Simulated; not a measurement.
Zr:
```
CELL_PARAMETERS angstrom
      5.57414     0.00000     0.00000
      0.00000     5.57414     0.00000
      0.00000     0.00000    26.00000
ATOMIC_POSITIONS crystal
  Zr 0.18187 0.68187 0.50000
  Zr 0.81813 0.31813 0.50000
  Zr 0.31813 0.18187 0.50000
  Zr 0.68187 0.81813 0.50000
```
The layer is periodic in x and y and isolated along z.

Relaxed with PBE.

Tabulate the total density of states from the unnamed program at the PBE level (PAW).

States/eV per cell of 4 atoms, means over 0.25 eV bins, energy of the bin centre from the Fermi level.

```csv
E (eV),total
-3.90,0.00
-3.65,0.60
-3.40,0.81
-3.15,0.87
-2.90,0.95
-2.65,1.08
-2.40,2.53
-2.15,6.37
-1.90,2.50
-1.65,1.54
-1.40,5.44
-1.15,6.97
-0.90,5.49
-0.65,10.18
-0.40,5.17
-0.15,11.64
0.10,11.47
0.35,6.94
0.60,5.60
0.85,5.74
1.10,5.34
1.35,3.10
1.60,5.13
1.85,9.65
```

Space group P4/mbm. The layer was typed in or built on a layer type; whether it exists free-standing was not checked. It is flat by the symmetry kept. The cell was relaxed with PBE under the symmetry of its start; its stability against distortions is not shown here. No spin polarisation was allowed. Scalar-relativistic: spin–orbit coupling is off unless named, which matters more the heavier the elements.

Potentials: the later of the program's two PAW sets.
